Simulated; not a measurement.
TiPbO3 (tetragonal-perovskite type, space group P4mm)

```yaml
crystal:
  lattice:
    - [3.84192, 0.00000, 0.00000]
    - [0.00000, 3.84192, 0.00000]
    - [0.00000, 0.00000, 4.48707]
  atoms:
    - { symbol: Ti, position: [0.50000, 0.50000, 0.47506] }
    - { symbol: Pb, position: [0.00000, 0.00000, 0.02361] }
    - { symbol: O, position: [0.50000, 0.50000, 0.86311] }
    - { symbol: O, position: [0.50000, 0.00000, 0.37211] }
    - { symbol: O, position: [0.00000, 0.50000, 0.37211] }
```

In each cell atom 3 (O, nearest neighbour Ti at 1.741 Å; its periodic images, 3.8 Å or more away, move with it) moves by s·(0.707, 0.707, 0.000) (along Cartesian [110]), the rest being held.

Method: r2SCAN (plane waves to 500 eV, PAW, scalar-relativistic). k mesh 7×7×6 (Γ-centred), Fermi-Dirac smearing 0.05 eV. Energies are smeared free energies. Spin-orbit coupling is left out, though Pb is heavy. TiPbO3 is run without spin polarisation. TiPbO3 was relaxed with its symmetry unable to fall. The zero of ΔE is the undisplaced structure.

Q: What ΔE (meV/cell) does the calculation give at s (Å) = -0.170, -0.136, -0.102, -0.068, 0.034, 0.068, 0.102, 0.136?

A: 
```tsv
s (Å)	ΔE (meV/cell)
-0.170	52.1
-0.136	33.1
-0.102	18.5
-0.068	8.2
0.034	2.0
0.068	8.2
0.102	18.5
0.136	33.1
```

(For displaced atoms, the force is minus the slope of the energy, and its curvature is a force constant, which sets phonon frequencies.)
